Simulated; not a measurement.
## CdP, settings compared

The input file (plane waves):

```yaml
crystal:
  lattice:
    - [0.0, 2.809941, 2.809941]
    - [2.809941, 0.0, 2.809941]
    - [2.809941, 2.809941, 0.0]
  atoms:
    - { symbol: Cd, position: [0.0, 0.0, 0.0] }
    - { symbol: P, position: [0.5, 0.5, 0.5] }
  symmetry: { tolerance: 0.0003 }
kpoints:
  mp_grid: { grid: [6, 6, 6], shift: [0, 0, 0] }
magnetization:
  spin_polarized: false
scf:
  occupations: { method: fermi_dirac }
hamiltonian:
  pseudopotentials: { kind: paw }
  xc: pbe
basis:
  ecutwfc: 420
output:
  forces: true
  stress: true
  eigenvalues: true
  write_density: true
  write_potential: true
  elf: true
  volumetric_format: npy
```

Launch command:

```bash
dft run input.yaml --threads 1 --pin off --max-ram 2560MiB --backend cpu --events-out ev --progress --plain --runs-dir out
```

Origin of the cell: a known structure type with other elements, at an estimated volume, so it need not be a known compound.

The smearing width isn't typed, so it takes its default of 0.1 eV.

Output of this run (shortened):

```
SCF iter   1: F=—  HF=-9009.639194 eV  Δρ=1.66e-3  dr2=2.21e-3
SCF iter   2: F=—  HF=-9009.638923 eV  Δρ=9.67e-4  dr2=7.64e-4
SCF iter   3: F=—  HF=-9009.638797 eV  Δρ=2.53e-4  dr2=2.60e-5
SCF iter   4: F=—  HF=-9009.638809 eV  Δρ=1.02e-4  dr2=5.79e-6
SCF iter   5: F=—  HF=-9009.638813 eV  Δρ=2.61e-5  dr2=3.35e-7
SCF iter   6: F=-9009.638813 eV  HF=-9009.638813 eV  Δρ=6.33e-6  dr2=2.18e-8
SCF 1 converged in 6 iterations: F = -9009.638813 eV  dr2 = 2.18e-8
SCF converged after 6 iterations
Free energy (F): -9009.638813 eV
Harris-Foulkes:  -9009.638813 eV  (|F-HF|=1.29e-8)
Internal energy: -9009.593378 eV  (E = F + TS)
E sigma→0 (E₀):  -9009.616096 eV
Entropy (-TS):   -0.045435 eV (-22.718 meV/atom)
Fermi energy:    9.008293 eV
--- Per-component energies (eV) ---
  E_band       = -465.571752
  E_kinetic    = 570.650113
  E_local      = -3689.923736  (includes V_loc(G=0)·N_el)
  E_nonlocal   = 66.762399
  E_hartree    = 1706.812759
  E_xc         = -236.332225
  E_vxc        = -279.939761  (∫ρ·V_xc dr)
  E_paw        = -4651.968972  (= ΣΔE_a)
  E_vpaw       = -546.752445  (= ΣTr[D̂ρ^β])
  E_aug_tail   = 0.000017  (compensation charges beyond the density's cutoff)
  E_ewald      = -2775.593734
  E_smearing   = -0.045435  (= −TS)
  Σ components = -9009.638813   (vs F -9009.638813, Δ=0.00e0)
--- Forces (eV/Å), atoms counted from 1 ---
  atom   1  Cd     0.000000    -0.000000     0.000000
  atom   2  P      0.000000    -0.000000     0.000000
  max |Σ_I F_I| component: 0.0 eV/Å
--- Stress (GPa, compression-positive) ---
       -4.650653      -0.000000      -0.000000
       -0.000000      -4.650653      -0.000000
        0.000000       0.000000      -4.650653
  P = ⅓ Tr σ = -4.6507 GPa (-46.507 kbar)
```

The same input was run again with these changes:

1. `hamiltonian.dispersion` default → d3bjatm; `crystal.symmetry` { tolerance: 0.0003 } → { detect: false }; `hamiltonian.xc` pbe → r2scan
2. `basis.ecutwfc` 420 → "800 eV"; `basis.ecutrho_ratio` default → 9
3. `scf.eigensolver.kind` default → davidson; `basis.precision` default → f64
4. `scf.mixing` default → { algorithm: broyden, beta: 1.5, ndim: 1, preconditioner: none }; `scf.max_iter` default → 60

| run | end | SCF iterations | P (GPa) | max force component (eV/Å) | moment (μB) | ΔE(σ→0) (meV/atom) |
| --- | --- | --- | --- | --- | --- | --- |
| base | converged | 6 | -4.65 | 0.000 | – | 0 |
| 1 | converged | 6 | -7.04 | 0.000 | – | – |
| 2 | converged | 6 | -4.65 | 0.000 | – | -1.35 |
| 3 | converged | 6 | -4.65 | 0.000 | – | 0.00 |
| 4 | input refused | 0 | – | – | – | – |

Energies are compared only where functional, datasets, charge and starting cell are the same.

Caveats of the base run: no moments, though an odd count or open d shells may carry them; the k mesh is coarse if the cell is a metal.

Run 1: the cutoff lies below the datasets' advice.

Time of the base run: 1.2 s on 1 thread of Arm Neoverse V1 (shared host), peak memory 0.28 GiB, from the program's own first density.
